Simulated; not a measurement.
SiTe:
```
CELL_PARAMETERS angstrom
      4.91792     0.00000     0.00000
      0.00000     4.91792     0.00000
      0.00000     0.00000     3.93429
ATOMIC_POSITIONS crystal
  Si 0.00000 0.50000 0.33068
  Si 0.50000 0.00000 0.66932
  Te 0.50000 0.50000 0.00000
  Te 0.00000 0.00000 0.00000
```

Relaxed with LDA. Special points in fractions of this cell's reciprocal vectors: Γ (0.000, 0.000, 0.000); X (0.000, 0.500, 0.000); M (0.500, 0.500, 0.000); Z (0.000, 0.000, 0.500); R (0.000, 0.500, 0.500); A (0.500, 0.500, 0.500).

Task: List the band energies nearest the Fermi level at these points for the unnamed program at the LDA level (PAW).

Result: In eV from the Fermi level; about four levels below and three above (degenerate sets whole), none deeper than 8.9 eV; points with the same levels are listed once.

```tsv
k	below	above
Γ	-1.99 -1.98 -1.98 -0.03	0.44 2.46 3.39
X	-2.00 -2.00 -0.67 -0.67	1.48 1.48 3.70 3.70
M	-1.88 -1.88 -0.60 -0.60	0.28 0.28 0.93 0.93
Z	-2.92 -2.55 -2.13 -2.13	0.52 0.52 1.06
R	-3.62 -3.62 -1.62 -1.62	0.65 0.65 2.47 2.47
A	-5.25 -5.25 -4.45 -4.45	0.80 0.80 3.16 3.16
```

Space group P4/nmm. The start of the workflow was typed in or built on a structure type; neither database checked (COD, Materials Project) lists it. Its standing as an ambient phase is unchecked. Symmetry was held in the LDA relaxation; whether a distortion lowers the energy is not shown. The volume moved by -20 % from the start of the relaxation. Its formation energy is positive at this level, so the cell may be metastable or incomplete. A crystal of weakly bound layers computed without a dispersion correction: the cell and the soft elastic constants depend strongly on that. Spin–orbit coupling is left out wherever it is not named.

Potentials: the earlier of the program's two PAW sets. The files were generated under PBE; for other functionals the program regenerates the frozen cores, and for LDA and PBEsol the local potential too.
